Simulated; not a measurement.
LuAlN$_{2}$:
```cif
data_Al4Lu4N8
_chemical_formula_sum 'Lu4 Al4 N8'
_space_group_name_H-M_alt 'Pna21'
_space_group_IT_number 33
_space_group_name_Hall 'P 2c -2n'
_cell_length_a 5.86911
_cell_length_b 6.90255
_cell_length_c 5.17688
_cell_angle_alpha 90.000
_cell_angle_beta 90.000
_cell_angle_gamma 90.000
loop_
_space_group_symop_operation_xyz
  'x, y, z'
  '-x, -y, z+1/2'
  '-x+1/2, y+1/2, z+1/2'
  'x+1/2, -y+1/2, z'
loop_
_atom_site_label
_atom_site_type_symbol
_atom_site_symmetry_multiplicity
_atom_site_Wyckoff_symbol
_atom_site_fract_x
_atom_site_fract_y
_atom_site_fract_z
_atom_site_occupancy
Lu1 Lu 4 a 0.40083 0.12265 0.47879 1
Al1 Al 4 a 0.07255 0.12628 0.99607 1
N1 N 4 a 0.10622 0.64736 0.41286 1
N2 N 4 a 0.04921 0.10314 0.35830 1
```

This is the r²SCAN-relaxed structure.

### Question
All from plane-wave PAW r²SCAN, unless another level is named. Give the Bader charges.

### Answer
Lu +1.95, Al +2.47, N -2.22 to -2.20 e.

Space group Pna2_1. The start of the workflow was typed in or built on a structure type; neither database checked (COD, Materials Project) lists it. Whether it is the stable phase at ambient conditions was not checked. The r²SCAN relaxation kept the symmetry of its start; its stability against distortions is not shown here. Scalar-relativistic: spin–orbit coupling is off unless named, which matters more the heavier the elements.

Potentials: the earlier of the program's two PAW sets. The files were generated under PBE; for other functionals the program regenerates the frozen cores, and for LDA and PBEsol the local potential too.
